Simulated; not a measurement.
BAs (wurtzite, P6_3mc) at seven volumes, HSE06 in a plane-wave PAW code, shape and atoms relaxed at each. One row is withheld.

| V (Å³/atom) | P (GPa) |
|---|---|
| 12.341 | 16.61 |
| 12.748 | 10.23 |
| 13.155 | ? |
| 13.561 | 0.01 |
| 13.968 | -4.05 |
| 14.375 | -7.54 |
| 14.782 | -10.55 |

### Question
Fit the shown pressures and predict the withheld one.

### Answer
Third-order Birch–Murnaghan: P = (3/2)B₀(x^(7/2) − x^(5/2))[1 + (3/4)(B′ − 4)(x − 1)] with x = (V₀/V)^(2/3). Least squares on the six rows gives V₀ = 13.563 Å³/atom, B₀ = 145.7 GPa, B′ = 4.01. At V = 13.155, x = 1.0206 and P = 4.73 GPa. The run itself gave 4.74 GPa.

The first step of the workflow began from a Materials Project structure, measured or hypothetical; the Crystallography Open Database copy checked does not list it. It is not the phase usual at ambient conditions (space group No. 216). The HSE06 relaxation kept the symmetry of its start; its stability against distortions is not shown here.

Potentials: the earlier of the program's two PAW sets. The files were generated under PBE; for other functionals the program regenerates the frozen cores, and for LDA and PBEsol the local potential too.
